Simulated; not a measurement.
Formation energy of PaF2 in the CdCl2-type structure

Method: PBE, scalar-relativistic; collinear spin; PAW, 420 eV, 12×12×12 k-mesh, Gaussian smearing of 0.05 eV. The datasets are the program's generated set soft_2.

The cell came from substitution into a structure type; whether the compound takes it is for experiment to say.

Symmetry: R-3m, No. 166, trigonal system. Conventional cell: a = 3.200 Å, b = 3.200 Å, c = 23.284 Å, α = 90.00°, β = 90.00°, γ = 120.00°. Pa (site symmetry -3m) has 6 F at 2.45 Å as nearest neighbours. F (site symmetry 3m) has 3 Pa at 2.45 Å as nearest neighbours. (Shells end 15 % past the nearest neighbour.)

The elements were computed in their standard states (gases as isolated molecules) with the same datasets, cutoff and functional (metals past bismuth relaxed, though not below 94.5 % of their measured volumes, the rest of the way estimated from pressure and bulk modulus). The compound's run is ferromagnetic, with site spin moments Pa 0.38 μB. Total energies depend on the potentials used, so only differences within one code and one set of settings carry meaning.

Energy of the relaxed cell (3 atoms, smearing extrapolated to zero): -15267.244 eV. Elements, in eV/atom: Pa -13647.811, F -805.594.

Question: What is the formation energy?

Answer: [-15267.244 − (1 × -13647.811 + 2 × -805.594)] / 3 = -2.75 eV/atom, or -265 kJ per mole of atoms.

The value is for 0 K, without zero-point energy and without any correction for the binding of gas molecules. Uncorrected semilocal values for oxides, chalcogenides and halides often miss by tenths of an eV an atom. A negative value shows stability against the elements alone, not against other compounds or structures.

Without a U or exact exchange the f states pile up at the Fermi level, so the metal found here may be the functional's error. For elements this heavy, spin–orbit coupling would shift levels and gaps; it isn't included here. The run wasn't fully tested for a lower electronic state. The program warned that the potential is rough where the density is thin (voids or gaps), so long spacings are poorly fixed. Site moments are of spin, integrated over atomic spheres. The structure is built of weakly bound layers, and this functional has no dispersion term, so their spacing and all that hangs on it (volume, the soft elastic constants, low modes, dielectric constants) are poorly given.

Timing: the run behind this (3 atoms in its input, 2 SCF iterations) needed 54 s on 2 threads of Intel Xeon Platinum 8124M (Skylake/Cascade Lake), with a peak memory of 1.5 GiB. Command: `dft run input.yaml --threads 2 --pin off --max-ram 3072MiB --backend cpu --events-out ev --progress --plain --runs-dir out`. The host was shared, and the program was a development build.
